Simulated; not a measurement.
Input:

Sn (beta-Sn type, space group I4_1/amd)

```
Sn
1.0
   -2.97355     2.97355     1.60610
    2.97355    -2.97355     1.60610
    2.97355     2.97355    -1.60610
Sn
2
Direct
  0.75000   0.25000   0.50000
  0.00000   0.00000   0.00000
```

In each cell atom 2 (Sn, nearest neighbour Sn at 3.080 Å; its periodic images, 3.21 Å or more away, move with it) moves by s·(0.707, 0.707, 0.000) (along Cartesian [110]), the rest being held.

Calculation: PBE (plane waves to 420 eV, PAW, scalar-relativistic). k mesh 13×13×13 (Γ-centred), Fermi-Dirac smearing 0.05 eV. Energies are smeared free energies. With partly filled bands, energies and forces of such displacements shift with the k mesh and the smearing. Sn was relaxed with its symmetry unable to fall. The PAW data are the program's earlier set. The zero of ΔE is the undisplaced structure.

The scan covers s from -0.920 to 0.920 Å in 11 points.

Problem. Is the energy the same for equal positive and negative displacements?

Solution. Even: the same for both signs. With its periodic images moving along, the atom's site symmetry in this cell is -4m2.

Problem. What force acts on the atom along the line at s = -0.920 Å?

Solution. 3.45 eV/Å.

Problem. What is the force constant k = d²E/ds² of this move at s = 0?

Solution. 3.14 eV/Å².

Problem. With two atoms in the cell this is the zone-centre optical mode. What wavenumber follows?

Solution. 120 cm⁻¹.

(For displaced atoms, the force is minus the slope of the energy, and its curvature is a force constant, which sets phonon frequencies.)
